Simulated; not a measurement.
ScF₃ (ReO3 type, Pm-3m), a = b = c = 4.021 Å, α = β = γ = 90.00°.

Relaxed with PBEsol.

Decompose the optical modes at the zone centre into irreducible representations, and say which are infrared and Raman allowed.

Point group m-3m: Γ_opt = 2T1u + T2u. Infrared: T1u. Raman: none.

Assign frequencies (DFPT, PBEsol in a plane-wave PAW code; without the LO–TO term).

T2u 130, T1u 193, T1u 448 cm⁻¹.

The workflow started from a Materials Project entry (that database holds measured and hypothetical structures alike); the Crystallography Open Database files this formula in space group No. 221, but the cells were not matched. Whether it is the stable phase at ambient conditions was not checked. Symmetry was held in the PBEsol relaxation; phonons on a q-mesh show no instability. No spin polarisation was allowed.

Potentials: the earlier of the program's two PAW sets. The files were generated under PBE; for other functionals the program regenerates the frozen cores, and for LDA and PBEsol the local potential too.
